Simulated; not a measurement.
**Rh: stiffness from a series of strains**

```
CELL_PARAMETERS angstrom
0.00000 1.90155 1.90155
1.90155 0.00000 1.90155
1.90155 1.90155 0.00000
ATOMIC_POSITIONS crystal
Rh 0.00000 0.00000 0.00000
```

The cell comes from COD entry 9008482, which wasn't checked; take it as a given geometry.

Computed with DFT, LDA, all-electron LAPW, scalar-relativistic.

The runs use a Γ-centred 16×16×16 k mesh, Fermi–Dirac smearing of 0.03 eV, basis error target 0.25 meV/atom, no spin polarisation.

The strain is applied along the Cartesian axes of the cell as listed (the other components stay zero). Fractional coordinates are held (clamped ions).

σ is the change of stress from the unstrained cell, whose pressure is -11.20 GPa (positive in compression); in σ tension is positive, so slopes are stress–strain coefficients at that pressure. In a metal the k mesh adds noise.

Only quantities that a quadratic follows smoothly over the whole series are listed; rougher ones are left out.

| εzz | σzz (GPa) | σxx (GPa) |
| --- | --- | --- |
| -0.0200 | -8.98 | -3.90 |
| -0.0100 | -4.34 | -1.87 |
| 0.0000 | 0.00 | 0.00 |
| 0.0200 | 7.80 | 3.31 |

**Question.** Fit the series and read off the stiffness at zero strain.

**Answer.** Least-squares fits y = p0 + p1 x + p2 x² to the rows give σzz (GPa): p1 = 419, p2 = -1500; σxx (GPa): p1 = 180, p2 = -740. So C11 = 419 GPa and C12 = 180 GPa, which gives B = (C11 + 2 C12)/3 = 260 GPa.

**Question.** One run, at εzz = 0.0100, is withheld. Predict its row.

**Answer.** The fits give 4.05, 1.73; the run gave 4.04, 1.72.

Cost: 5 timed runs behind this took 14 to 28 s of wall time each (median 26 s), on one thread of Intel Xeon Platinum 8488C (Sapphire Rapids). Launch command: `dft run input.yaml --threads 1 --pin off --max-ram 3072MiB --backend cpu --events-out ev --progress --plain --runs-dir out`. The hosts were shared, so the times are rough. The program was a development build.
